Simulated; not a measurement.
ZnO:
```
ZnO
1.0
    0.00000     2.13247     2.13247
    2.13247     0.00000     2.13247
    2.13247     2.13247     0.00000
Zn O
1 1
Direct
  0.50000   0.50000   0.50000
  0.00000   0.00000   0.00000
```

Relaxed with PBEsol. Special points in fractions of this cell's reciprocal vectors: Γ (0.000, 0.000, 0.000); X (0.500, 0.000, 0.500); U (0.625, 0.250, 0.625); K (0.375, 0.375, 0.750); L (0.500, 0.500, 0.500); W (0.500, 0.250, 0.750).

Question: List the band energies nearest the valence-band maximum at these points for plane-wave PAW PBEsol.

Answer: In eV from the valence-band maximum; about four levels below and three above (degenerate sets whole), none deeper than 8.9 eV; … stands for higher levels left out; points with the same levels are listed once.

| k | below | above |
|---|---|---|
| Γ | -4.69 -4.69 -1.43 -1.43 -1.43 | … |
| X | -4.36 -4.36 -4.03 -2.89 -2.89 | … |
| U | -4.43 -3.73 -3.16 -1.49 | … |
| L | -4.48 -4.48 -3.65 0.00 0.00 | … |
| W | -4.14 -3.49 -3.49 -2.17 | … |

Space group Fm-3m (rock salt). This is a known high-pressure phase of the composition, computed here at zero pressure and temperature. Symmetry was held in the PBEsol relaxation; phonons on a q-mesh show no instability.

Potentials: the later of the program's two PAW sets.
